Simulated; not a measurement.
A starting guess for C:

```
CELL_PARAMETERS angstrom
      1.26100     0.72804     6.17761
     -1.26100     0.72804     6.17761
      0.00000    -1.45608     6.17761
ATOMIC_POSITIONS crystal
  C  0.73611 0.73611 0.73611
  C  0.81944 0.81944 0.81944
  C  0.18056 0.18056 0.18056
  C  0.26389 0.26389 0.26389
  C  0.95833 0.95833 0.95833
  C  0.04167 0.04167 0.04167
```

Task: What pressure and largest force component does plane-wave PAW r²SCAN find here?

Result: -1.6 GPa and 0.38 eV/Å.

Task: Cell and atoms are relaxed under the start's symmetry. What changes?

Result: The volume shrinks by 0.4 % and the energy changes by -4 meV/atom; space group R-3m. Structure at the end of this first relaxation, on an 11×11×11 k-mesh:
```
CELL_PARAMETERS angstrom
      1.25381     0.72389     6.22475
     -1.25381     0.72389     6.22475
      0.00000    -1.44777     6.22475
ATOMIC_POSITIONS crystal
  C  0.73564 0.73564 0.73564
  C  0.81936 0.81936 0.81936
  C  0.18064 0.18064 0.18064
  C  0.26436 0.26436 0.26436
  C  0.95880 0.95880 0.95880
  C  0.04120 0.04120 0.04120
```

The start of the workflow was typed in or built on a structure type; the Crystallography Open Database files this formula in space group No. 166, but the cells were not matched. It is not the phase usual at ambient conditions (space group No. 194, 227). Symmetry was held in the r²SCAN relaxation; whether a distortion lowers the energy is not shown.

Potentials: the earlier of the program's two PAW sets. The files were generated under PBE; for other functionals the program regenerates the frozen cores, and for LDA and PBEsol the local potential too.
